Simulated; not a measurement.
Mg₂Si (fluorite or antifluorite type, Fm-3m) under volume change, plane-wave PAW HSE06, scaled uniformly.

```csv
V (Å³/atom),E − E(relaxed) (meV/atom),P (GPa),gap on the k-mesh (eV)
19.299,36.4,6.60,0.45
19.935,15.3,4.06,0.49
20.571,[?],[?],[?]
21.208,0.0,0.00,0.56
21.844,[?],[?],[?]
22.480,12.6,-3.02,0.62
23.116,27.0,-4.22,0.64
```

Fill in the missing entries.


- 21.844, E − E(relaxed) (meV/atom): 3.3
- 21.844, P (GPa): -1.62
- 21.844, gap on the k-mesh (eV): 0.59
- 20.571, E − E(relaxed) (meV/atom): 3.6
- 20.571, P (GPa): 1.88
- 20.571, gap on the k-mesh (eV): 0.53

What does a third-order Birch–Murnaghan fit give for V₀, B₀ and B′?

V₀ = 21.21 Å³/atom, B₀ = 58.1 GPa, B′ = 3.9.

How does the gap respond to pressure near equilibrium?

dE_g/d ln V ≈ 1.1 eV, so dE_g/dP = −(dE_g/d ln V)/B₀ ≈ -18 meV/GPa (for the gap sampled on this mesh).

The cell was relaxed with HSE06 under the symmetry of its start.

Potentials: the later of the program's two PAW sets.
